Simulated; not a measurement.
Two-dimensional YAs$_{4}$Si$_{2}$, first-principles data

YAs4Si2:
```yaml
crystal:
  lattice:
    - [3.82002, 0.00000, 0.00000]
    - [-1.91001, 3.30823, 0.00000]
    - [0.00000, 0.00000, 47.00000]
  atoms:
    - { symbol: As, position: [0.33333, 0.66667, 0.39054] }
    - { symbol: Si, position: [0.66667, 0.33333, 0.41298] }
    - { symbol: As, position: [0.66667, 0.33333, 0.46241] }
    - { symbol: Y, position: [0.00000, 0.00000, 0.50000] }
    - { symbol: As, position: [0.33333, 0.66667, 0.53759] }
    - { symbol: Si, position: [0.33333, 0.66667, 0.58702] }
    - { symbol: As, position: [0.66667, 0.33333, 0.60946] }
```
Free-standing layer in the xy plane with vacuum along z and no interaction between images.

Method: DFT-PBE with PAW potentials. Lattice and atoms are relaxed at this level; other levels are named.

### Structure

```
Item                                         Value
-------------------------------------  -----------
In-plane lattice                       a = 3.820 Å
Distance between the outermost nuclei      10.29 Å
```

### Electronic structure

```
Item                            Result
----------------------------  --------
Electronic character          metallic
Work function                  5.00 eV
Gap with spin–orbit coupling      none
```

### Phonons

```
Property                                           Value
-----------------------------  -------------------------
Highest zone-centre frequency                   438 cm⁻¹
Dynamical stability at Γ       no clearly imaginary mode
```

Space group P-3m1 (MA2Z4 (octahedral core, outer Z over the far inner Z)-type). The layer was typed in or built on a layer type; whether it exists free-standing was not checked. Symmetry was held in the PBE relaxation. The workflow began spin-polarised and lost its moments. The cell computed holds one Y atom, so no antiferromagnetic order between Y atoms was within reach. As this level gives no gap, phonon frequencies hold no LO–TO term and depend on the k-mesh and smearing (Fermi–Dirac, 0.1 eV here). Spin–orbit coupling is left out wherever it is not named.

Potentials: the later of the program's two PAW sets.
